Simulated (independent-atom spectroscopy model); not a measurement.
# X-ray reflectivity of Hf / GaAs

Model calculation of the specular X-ray reflectivity by Parratt recursion with Névot-Croce roughness and Henke factors; no beam divergence or background; θ is the grazing angle of incidence, not 2θ. Photon energy 17479.3 eV; layers from the top.

```
layer  density (g/cm³)  thickness (nm)  roughness of its top (nm)
   Hf            12.43            2.13                       0.71
 GaAs             5.32       substrate                       0.63
```

| θ (°) | log₁₀ R |
| --- | --- |
| 0.1 | -0.06 |
| 0.15 | -0.36 |
| 0.2 | -0.99 |
| 0.25 | -1.33 |
| 0.3 | -1.62 |
| 0.35 | -1.89 |
| 0.4 | -2.15 |
| 0.45 | -2.41 |
| 0.5 | -2.68 |
| 0.55 | -2.96 |
| 0.6 | -3.26 |
| 0.65 | -3.59 |
| 0.7 | -3.93 |
| 0.75 | -4.32 |
| 0.8 | -4.76 |
| 0.85 | -5.26 |
| 0.9 | -5.90 |
| 0.95 | -6.84 |
| 1 | -7.50 |
| 1.05 | -6.93 |
| 1.1 | -6.76 |
| 1.15 | -6.77 |
| 1.2 | -6.87 |
| 1.25 | -7.03 |
| 1.3 | -7.24 |
| 1.35 | -7.49 |
| 1.4 | -7.77 |
| 1.45 | -8.08 |
| 1.5 | -8.42 |
| 1.55 | -8.78 |

The reflectivity stays below one half from 0.15° on. Away from its ends the grid shows 1 minimum deeper than 0.02 in log₁₀ R, and log₁₀ R is -8.8 at 1.55°.
